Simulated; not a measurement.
Mo2TiC2O2:
```
CELL_PARAMETERS angstrom
      2.92448     0.00000     0.00000
     -1.46224     2.53267     0.00000
      0.00000     0.00000    41.00000
ATOMIC_POSITIONS crystal
  O  0.66667 0.33333 0.40797
  Mo 0.33333 0.66667 0.43690
  C  0.66667 0.33333 0.46856
  Ti 0.00000 0.00000 0.50000
  C  0.33333 0.66667 0.53144
  Mo 0.66667 0.33333 0.56310
  O  0.33333 0.66667 0.59203
```
Free-standing layer in the xy plane with vacuum along z and no interaction between images.

Relaxed with r²SCAN+D4. Special points in fractions of this cell's reciprocal vectors: Γ (0.000, 0.000, 0.000); M (0.500, 0.000, 0.000); K (0.333, 0.333, 0.000).

Question: List the band energies nearest the Fermi level at these points for plane-wave PAW r²SCAN+D4.

Answer: In eV from the Fermi level; about four levels below and three above (degenerate sets whole), none deeper than 8.9 eV; points with the same levels are listed once.

| k | below | above |
|---|---|---|
| Γ | -2.59 -2.59 -1.27 -0.24 | 0.03 0.03 0.87 0.87 |
| M | -2.10 -1.97 -1.72 -0.54 | 1.10 1.86 2.67 |
| K | -3.30 -3.30 -0.90 -0.75 | 1.26 1.26 2.26 |

Space group P-3m1 (ordered double-metal MXene-type). Each O sits in the hollow directly over a C atom, not in the one over Ti; the levels near the Fermi energy depend on this choice, and which site is lower in energy is not shown here. The layer was typed in or built on a layer type; whether it exists free-standing was not checked. The cell was relaxed with r²SCAN+D4 under the symmetry of its start; its stability against distortions is not shown here. No spin polarisation was allowed. No Hubbard U is applied. Without spin polarisation and U, an open-shell compound can come out a false metal. Spin–orbit coupling is left out wherever it is not named.

Potentials: the later of the program's two PAW sets.
